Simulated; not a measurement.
MoN (rock salt, Fm-3m) at seven volumes, DFT-LDA with PAW potentials, scaled uniformly. One row is withheld.

| V (Å³/atom) | P (GPa) |
|---|---|
| 8.841 | 44.01 |
| 9.132 | 26.89 |
| 9.424 | ? |
| 9.715 | 0.03 |
| 10.006 | -10.45 |
| 10.298 | -19.34 |
| 10.589 | -26.87 |

Problem. Fit the shown pressures and predict the withheld one.

Solution. P = (3/2)B₀(x^(7/2) − x^(5/2))[1 + (3/4)(B′ − 4)(x − 1)] with x = (V₀/V)^(2/3). Least squares on the six rows gives V₀ = 9.715 Å³/atom, B₀ = 378 GPa, B′ = 4.46. At V = 9.424, x = 1.0205 and P = 12.30 GPa. The run itself gave 12.36 GPa.

The first step of the workflow began from a Materials Project structure, measured or hypothetical; the Crystallography Open Database copy checked does not list it. COD files the formula under space group No. 186, so this cell is another polymorph or a model. Whether it is the stable phase at ambient conditions was not checked. The cell was relaxed with LDA under the symmetry of its start. At this level the phase is mechanically unstable. The run is not spin-polarised.

Potentials: the earlier of the program's two PAW sets. The files were generated under PBE; for other functionals the program regenerates the frozen cores, and for LDA and PBEsol the local potential too.
